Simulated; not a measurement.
LiBr:
```
CELL_PARAMETERS angstrom
      0.00000     2.74004     2.74004
      2.74004     0.00000     2.74004
      2.74004     2.74004     0.00000
ATOMIC_POSITIONS crystal
  Li 0.00000 0.00000 0.00000
  Br 0.50000 0.50000 0.50000
```

x, y and z are the axes in which the lattice vectors are written.

**Question.** Give the high-frequency dielectric tensor and the Born effective charge tensors of the independent atoms from DFPT, r²SCAN in a plane-wave PAW code.

**Answer.** 
ε∞:
```
3.22  0.00  0.00
0.00  3.22  0.00
0.00  0.00  3.22
```
Z* of atom 1 (Li), rows: field, columns: displacement, in e:
```
1.22  0.00  0.00
0.00  1.22  0.00
0.00  0.00  1.22
```
Z* of atom 2 (Br), rows: field, columns: displacement, in e:
```
-1.22   0.00   0.00
 0.00  -1.22   0.00
 0.00   0.00  -1.22
```

Static charges for comparison (Bader): Li1 +0.91, Br2 -0.91 e. Born charges measure polarisation by displacement and can exceed these by far.

Space group Fm-3m (rock salt). The cell was relaxed with r²SCAN under the symmetry of its start. Spin–orbit coupling is left out wherever it is not named.

Potentials: the later of the program's two PAW sets.
